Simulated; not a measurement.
## NaCmS2 (NaFeO2-type structure)

Method: r²SCAN, scalar-relativistic; collinear spin; PAW, 500 eV, Γ-centred 8×8×8 mesh, 0.05 eV Gaussian smearing; PAW files: the program's generated set soft_2.

```cif
data_structure
_symmetry_space_group_name_H-M 'P 1'
_symmetry_Int_Tables_number 1
_cell_length_a 7.0370
_cell_length_b 7.0370
_cell_length_c 7.0370
_cell_angle_alpha 33.569
_cell_angle_beta 33.569
_cell_angle_gamma 33.569
_cell_volume 94.90
loop_
_atom_site_label
_atom_site_type_symbol
_atom_site_fract_x
_atom_site_fract_y
_atom_site_fract_z
_atom_site_occupancy
Na1 Na 0.50000 0.50000 0.50000 1
Cm1 Cm 0.00000 0.00000 0.00000 1
S1 S 0.25587 0.25587 0.25587 1
S2 S 0.74413 0.74413 0.74413 1
```

The start was a prototype's sites filled with these elements, not a measured cell.

Magnetic state: ferromagnetic, site spin moments Cm 6.71 μB.

Task: Which orbitals make up the states within about 0.6 eV of each band edge?

Result: Valence edge: S 3p 77 %, Cm 5f 18 %. Conduction edge: Cm 6d 58 %, Cm 5f 28 %, S 3p 9 %. Shares are among the projected shells; the gap is 1.86 eV.

Density of states (tetrahedra, averaged over 0.4 eV; states/eV per cell of 4 atoms; energy in eV from the Fermi level):

| E (eV) | DOS |
| --- | --- |
| -5.25 | 0.0 |
| -4.85 | 0.7 |
| -4.45 | 2.8 |
| -4.05 | 3.8 |
| -3.65 | 10.7 |
| -3.25 | 11.9 |
| -2.85 | 6.0 |
| -2.45 | 4.7 |
| -2.05 | 3.8 |
| -1.65 | 2.2 |
| -1.25 | 0.8 |
| -0.85 | 0.1 |
| -0.45 | 0.0 |
| -0.05 | 0.0 |
| 0.35 | 0.0 |
| 0.75 | 0.0 |
| 1.15 | 0.2 |
| 1.55 | 3.8 |
| 1.95 | 12.1 |
| 2.35 | 4.1 |
| 2.75 | 1.5 |
| 3.15 | 1.8 |
| 3.55 | 1.9 |
| 3.95 | 2.4 |

Formal charges Na⁺, Cm³⁺, S²⁻ leave Cm³⁺ with an open 5f⁷ shell. A part-filled shell gives a gap only if something splits it: here on each such atom exchange fills one spin channel and leaves the other empty, so the half-filled shell acts almost as a closed one, and the gap is 1.86 eV.

The lowest excitation takes an electron from S back to Cm, as in polar semiconductors.

Hund's first rule gives Cm³⁺ with 7 f electrons 7 unpaired spins, a spin moment of 7 μB; the run has 6.71 μB on Cm (atomic spheres) and 7.14 f electrons on orthogonalised orbitals. The moment is close to the ion's, so in this run the shell is localised and nearly fully polarised.

Semilocal functionals without a U place occupied f levels too high and empty ones too low, so gaps that touch them come out too small. These numbers lack spin–orbit coupling. The run wasn't fully tested for a lower electronic state. Site moments are of spin, integrated over atomic spheres. Only parallel moments were tried, so the real magnetic order may be another.

Cost: the run behind this (4 atoms in its input, 2 SCF iterations) took 51 s of wall time on 4 threads (processor not recorded). The program was a development build.
